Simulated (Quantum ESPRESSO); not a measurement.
## Calculated data, Sc$_{2}$Al$_{2}$InSnOs$_{2}$ (simulated cell)

Computed with Quantum ESPRESSO 7.5. Calculation on a made-up metal alloy cell, not a measurement: no spin or spin-orbit, unrelaxed, 2900 K smearing, stress positive in tension, cell energy less fitted offsets; periodic Kohn-Sham density functional theory in plane waves with PseudoDojo standard norm-conserving scalar-relativistic pseudopotentials, each functional with its own files (v0.5 for PBE, v0.4.1 for LDA and PBEsol), eight atoms on drawn sites of a strained close-packed or body-centred lattice, each displaced and held fixed; the energy is the cell's free energy, ions and the entropy term -TS included, at the stated Fermi-Dirac width, less a fixed offset for each atom's element (shifted free energy); compositions with an open d shell lost a parallel starting moment in a cheaper test run, and other magnetic orders were not tried; an error bar is the largest change of its kind in a tighter rerun, never given below 0.002 eV, 0.02 GPa or 0.003 eV/angstrom, and covers cutoff and k-mesh only, not smearing or the files.

```xyz
8
Lattice="0.0000 4.1215 0.0000 -4.1215 0.0000 -4.1215 -4.1215 0.0000 4.1215" Properties=species:S:1:pos:R:3 formula=Sc2Al2InSnOs2 lattice_type=face-centred_cubic functional=pbe cutoff=1143 fermi_dirac_smearing=0.25 electrons_removed=0 run_command=mpirun_-np_4_pw.x_-nk_4_-in_in run_processor=AMD_EPYC,Zen_5,virtual_cores k_mesh=6_x_4_x_4_shifted_half_a_step_off_Gamma_on_each_axis
Al    -0.0802    -0.0879     0.0984
Al    -2.0668     0.0900     1.9500
Os    -1.9874     0.0497    -1.9926
Os    -4.1670    -0.0230     0.0486
In    -1.9953     2.0570     0.0254
Sn    -4.1916     2.1595     1.9956
Sc    -4.0450     1.9731    -2.2083
Sc    -6.2954     2.0583    -0.0431
```

Units: cutoff, fermi_dirac_smearing in eV.

Atoms:
```
atoms element  atom site  atom energy offset (eV)
           Al          1                   -63.26
           Al          2                   -63.26
           Os          3                 -2753.07
           Os          4                 -2753.07
           In          5                 -1808.02
           Sn          6                 -2144.16
           Sc          7                 -1317.21
           Sc          8                 -1317.21
```

Notes: the tin pseudopotential is less sure than most, with forces differing by about three percent from a second method on plain tin; heavy elements are run without spin-orbit coupling, which real alloys of them have; a spin test at this wide smearing found no moment, but such smearing suppresses magnetism that the real alloy may have; lattice, volume and sites are drawn at random and may be unstable or far from any real phase; energies are for the whole cell, less offsets fitted to these runs, so they are not formation energies; error bars: energy 0.0051 eV, stress 0.042 GPa, force 0.0089 eV/Å, from a tighter rerun of a related cell, whose elements or sites may differ; 14 SCF iterations, 104 s of wall time on a shared machine.

Questions
1. What stress yy does the calculation give for Sc$_{2}$Al$_{2}$InSnOs$_{2}$ (simulated cell)?
2. Sc$_{2}$Al$_{2}$InSnOs$_{2}$ (simulated cell): stress yz?
3. Give the missing stress xx for Sc$_{2}$Al$_{2}$InSnOs$_{2}$ (simulated cell).
4. Give the table of forces values for Sc$_{2}$Al$_{2}$InSnOs$_{2}$ (simulated cell).

Answers
1. -3.11 GPa
2. 0.41 GPa
3. -8.65 GPa
4. 
Forces:
```
site  x (eV/Å)  y (eV/Å)  z (eV/Å)
   1     0.253      0.58    -0.851
   2    -0.138    -0.612     0.501
   3    -0.849    -0.156    -0.514
   4    -0.247     0.304    -0.896
   5    -1.523     0.066    -0.846
   6    -0.143    -0.549    -0.562
   7     0.794     0.366     3.138
   8     1.853         0      0.03
```

Further results for Sc$_{2}$Al$_{2}$InSnOs$_{2}$ (simulated cell):

```
entropy term negative ts : -1.409 eV
pressure                 : 7.39 GPa
stress zz                : -10.42 GPa
stress xz                : 5.22 GPa
stress xy                : 0.12 GPa
shifted free energy      : 0.206 eV
```
